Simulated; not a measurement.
FeS$_{2}$:
Space group Pnnm (No. 58); a = 4.3674 Å, b = 5.3332 Å, c = 3.3444 Å, α = β = γ = 90.00°

```
atom  site  symmetry       x       y       z
----  ----  --------  ------  ------  ------
Fe      2a     ..2/m  0.0000  0.0000  0.0000
S       4g       ..m  0.2072  0.3744  0.0000
```

Relaxed at zero pressure with the unnamed program at the PBEsol level (PAW).

Q: The volume is lowered by 3 % and shape and atoms relax at that volume. What pressure results, and how do the axes share the change?

A: 5.7 GPa; a -1.1 %, b -0.9 %, c -1.0 %; the energy rises by 7 meV/atom.

Q: Give the new structure.

A: 
Space group Pnnm (No. 58); a = 4.3181 Å, b = 5.2831 Å, c = 3.3123 Å, α = 90.00°, β = 90.00°, γ = 90.00°

```json
[
 {"atom": "Fe", "site": "2a", "symmetry": "..2/m", "x": "0.0000", "y": "0.0000", "z": "0.0000"},
 {"atom": "S", "site": "4g", "symmetry": "..m", "x": "0.2064", "y": "0.3745", "z": "0.0000"}
]
```

The phase is kept; no other phase was compared at this pressure.

Symmetry was held in the PBEsol relaxation. The workflow began spin-polarised and lost its moments.

Potentials: the later of the program's two PAW sets.
